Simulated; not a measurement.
Data:

ScCuO$_{2}$:
```cif
data_CuO2Sc
_chemical_formula_sum 'Sc1 Cu1 O2'
_space_group_name_H-M_alt 'P 1'
_space_group_IT_number 1
_cell_length_a 5.87734
_cell_length_b 5.87734
_cell_length_c 5.87734
_cell_angle_alpha 31.264
_cell_angle_beta 31.264
_cell_angle_gamma 31.264
loop_
_space_group_symop_operation_xyz
  'x, y, z'
loop_
_atom_site_label
_atom_site_type_symbol
_atom_site_fract_x
_atom_site_fract_y
_atom_site_fract_z
_atom_site_occupancy
Sc1 Sc 0.50000 0.50000 0.50000 1
Cu1 Cu 0.00000 0.00000 0.00000 1
O1 O 0.89328 0.89328 0.89328 1
O2 O 0.10672 0.10672 0.10672 1
```

This is the LDA-relaxed structure.

### Question
All from the unnamed program at the LDA level (PAW), unless another level is named. Give the band gap.

### Answer
2.18 eV (direct).

### Question
What about the electron effective mass?

### Answer
0.30, 0.91, 1.9 mₑ (principal values).

### Question
Predict the formation energy from the elements (no fitted shifts).

### Answer
-240 kJ/mol-atom.

### Question
And the valence-band maximum?

### Answer
at L.

### Question
Next, the weight of the conduction-edge state by species (Voronoi cells)?

### Answer
Sc 45 %, Cu 31 %, O 24 %.

Space group R-3m. The first step of the workflow began from a Materials Project structure, measured or hypothetical; the Crystallography Open Database files this formula in space group No. 166, but the cells were not matched. Its standing as an ambient phase is unchecked. Symmetry was held in the LDA relaxation; whether a distortion lowers the energy is not shown. No spin polarisation was allowed. No Hubbard U is applied. The references are the lowest solids computed at this level, not always the standard phases (solids in place of the gases).

Potentials: the later of the program's two PAW sets.
